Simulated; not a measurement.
Input:

LiNbSe₂:
```
LiNbSe2
1.0
    3.47443     0.00000     0.00000
   -1.73721     3.00894     0.00000
    0.00000     0.00000    13.24562
Se Nb Li
4 2 2
Direct
  0.33333   0.66667   0.62428
  0.33333   0.66667   0.87572
  0.66667   0.33333   0.12428
  0.66667   0.33333   0.37572
  0.00000   0.00000   0.75000
  0.00000   0.00000   0.25000
  0.00000   0.00000   0.00000
  0.00000   0.00000   0.50000
```

This is the PBE+D3(BJ)-relaxed structure.

Question: All from PBE+D3(BJ) (plane waves, PAW), unless another level is named. Give the bulk modulus (Birch–Murnaghan fit).

Answer: 77.4 GPa.

Question: Give the highest zone-centre frequency (without LO–TO term).

Answer: 419 cm⁻¹.

Space group P6_3/mmc. The cell is a constructed one: a structure type filled with these elements; the Crystallography Open Database copy checked does not list it. Whether it is the stable phase at ambient conditions was not checked. Symmetry was held in the PBE+D3(BJ) relaxation; of distortions, only those at the zone centre were tested. No spin polarisation was allowed.

Potentials: the later of the program's two PAW sets.
